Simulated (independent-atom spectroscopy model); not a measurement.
## X-ray reflectivity of Au / Si

Calculated: specular X-ray reflectivity by Parratt recursion with Névot-Croce roughness and Henke factors; no beam divergence or background; θ is the grazing angle of incidence, not 2θ. Photon energy 8047.8 eV; layers from the top.

| layer | density (g/cm³) | thickness (nm) | roughness of its top (nm) |
| --- | --- | --- | --- |
| Au | 19.15 | 4.15 | 0.51 |
| Si | 2.33 | substrate | 0.26 |

| θ (°) | log₁₀ R |
| --- | --- |
| 0.1 | -0.02 |
| 0.15 | -0.03 |
| 0.2 | -0.04 |
| 0.25 | -0.09 |
| 0.3 | -0.14 |
| 0.35 | -0.20 |
| 0.4 | -0.26 |
| 0.45 | -0.33 |
| 0.5 | -0.41 |
| 0.55 | -0.51 |
| 0.6 | -0.62 |
| 0.65 | -0.74 |
| 0.7 | -0.87 |
| 0.75 | -1.02 |
| 0.8 | -1.19 |
| 0.85 | -1.37 |
| 0.9 | -1.58 |
| 0.95 | -1.82 |
| 1 | -2.10 |
| 1.05 | -2.44 |
| 1.1 | -2.88 |
| 1.15 | -3.57 |
| 1.2 | -6.89 |
| 1.25 | -3.80 |
| 1.3 | -3.30 |
| 1.35 | -3.06 |
| 1.4 | -2.93 |
| 1.45 | -2.86 |
| 1.5 | -2.83 |
| 1.55 | -2.83 |
| 1.6 | -2.86 |
| 1.65 | -2.91 |
| 1.7 | -2.98 |
| 1.75 | -3.07 |
| 1.8 | -3.18 |
| 1.85 | -3.31 |
| 1.9 | -3.46 |
| 1.95 | -3.63 |
| 2 | -3.84 |
| 2.05 | -4.07 |

The reflectivity stays below one half from 0.45° on. Away from its ends the grid shows 1 minimum deeper than 0.02 in log₁₀ R, and log₁₀ R is -4.1 at 2.05°.
